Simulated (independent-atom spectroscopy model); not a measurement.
X-ray reflectivity of SiO₂ / Al₂O₃

Simulated: specular X-ray reflectivity by Parratt recursion with Névot-Croce roughness and Henke factors; no beam divergence or background; θ is the grazing angle of incidence, not 2θ. Photon energy 6930.3 eV; layers from the top.

```
layer  density (g/cm³)  thickness (nm)  roughness of its top (nm)
 SiO₂             2.04            6.78                       0.47
Al₂O₃             3.95       substrate                       0.71
```

```csv
θ (°),log₁₀ R
0.1,-0.01
0.15,-0.01
0.2,-0.01
0.25,-0.02
0.3,-0.04
0.35,-0.87
0.4,-2.03
0.45,-3.19
0.5,-2.90
0.55,-2.60
0.6,-2.51
0.65,-2.51
0.7,-2.56
0.75,-2.65
0.8,-2.78
0.85,-2.94
0.9,-3.13
0.95,-3.37
1,-3.67
1.05,-4.06
1.1,-4.58
1.15,-5.18
1.2,-4.94
1.25,-4.57
1.3,-4.37
1.35,-4.26
1.4,-4.23
1.45,-4.24
1.5,-4.29
1.55,-4.37
1.6,-4.49
1.65,-4.65
1.7,-4.84
1.75,-5.08
1.8,-5.35
1.85,-5.62
1.9,-5.79
1.95,-5.77
2,-5.66
2.05,-5.57
2.1,-5.51
2.15,-5.49
2.2,-5.51
2.25,-5.56
2.3,-5.64
2.35,-5.74
2.4,-5.87
2.45,-6.02
2.5,-6.18
2.55,-6.34
2.6,-6.48
2.65,-6.57
2.7,-6.61
2.75,-6.62
2.8,-6.62
2.85,-6.63
2.9,-6.66
2.95,-6.70
3,-6.76
3.05,-6.83
```

The reflectivity stays below one half from 0.35° on. Away from its ends the grid shows 3 minima deeper than 0.02 in log₁₀ R, and log₁₀ R is -6.8 at 3.05°.
